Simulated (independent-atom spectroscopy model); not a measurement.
## X-ray reflectivity of SiO₂ / Si

Model calculation of the specular X-ray reflectivity by Parratt recursion with Névot-Croce roughness and Henke factors; no beam divergence or background; θ is the grazing angle of incidence, not 2θ. Photon energy 8047.8 eV; layers from the top.

```
layer  density (g/cm³)  thickness (nm)  roughness of its top (nm)
 SiO₂             2.04            5.42                       0.36
   Si             2.33       substrate                       0.63
```

(θ (°), log₁₀ R): (0.100, -0.01), (0.150, -0.01), (0.200, -0.03), (0.250, -0.92), (0.300, -1.56), (0.350, -2.01), (0.400, -2.35), (0.450, -2.61), (0.500, -2.81), (0.550, -2.96), (0.600, -3.07), (0.650, -3.18), (0.700, -3.27), (0.750, -3.38), (0.800, -3.48), (0.850, -3.60), (0.900, -3.72), (0.950, -3.85), (1.000, -3.98), (1.050, -4.12), (1.100, -4.25), (1.150, -4.37), (1.200, -4.48), (1.250, -4.57), (1.300, -4.64), (1.350, -4.70), (1.400, -4.75), (1.450, -4.80), (1.500, -4.85), (1.550, -4.91), (1.600, -4.97), (1.650, -5.04), (1.700, -5.12), (1.750, -5.20), (1.800, -5.29), (1.850, -5.38), (1.900, -5.46), (1.950, -5.55), (2.000, -5.62), (2.050, -5.69)

The reflectivity stays below one half from 0.25° on. Away from its ends the grid shows no minima deeper than 0.02 in log₁₀ R, and log₁₀ R is -5.7 at 2.05°.
